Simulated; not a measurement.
MgTe:
```
MgTe
1.0
    4.57661     0.00000     0.00000
   -2.28831     3.96346     0.00000
    0.00000     0.00000     7.45604
Mg Te
2 2
Direct
  0.66667   0.33333   0.00068
  0.33333   0.66667   0.50068
  0.66667   0.33333   0.62452
  0.33333   0.66667   0.12452
```

Relaxed with r²SCAN. Special points in fractions of this cell's reciprocal vectors: Γ (0.000, 0.000, 0.000); M (0.500, 0.000, 0.000); K (0.333, 0.333, 0.000); A (0.000, 0.000, 0.500); L (0.500, 0.000, 0.500); H (0.333, 0.333, 0.500).

**Question.** List the band energies nearest the valence-band maximum at these points for r²SCAN (plane waves, PAW).

**Answer.** In eV from the valence-band maximum; about four levels below and three above (degenerate sets whole), none deeper than 8.9 eV; points with the same levels are listed once.

| k | below | above |
|---|---|---|
| Γ | -0.48 -0.48 0.00 0.00 0.00 | 3.16 3.60 5.82 5.82 |
| M | -1.96 -1.23 -0.98 -0.44 | 3.65 4.42 4.72 |
| K | -2.37 -1.40 -1.40 -1.37 | 3.91 6.35 6.35 |
| A | -0.26 -0.26 -0.26 -0.26 | 4.10 4.10 6.08 6.08 6.08 6.08 |
| L | -0.89 -0.89 -0.88 -0.88 | 3.72 3.72 4.79 4.79 |
| H | -1.94 -1.94 -0.62 -0.62 | 4.46 4.46 5.55 5.55 |

Space group P6_3mc (wurtzite). Symmetry was held in the r²SCAN relaxation; of distortions, only those at the zone centre were tested. Spin–orbit coupling is left out wherever it is not named.

Potentials: the later of the program's two PAW sets.
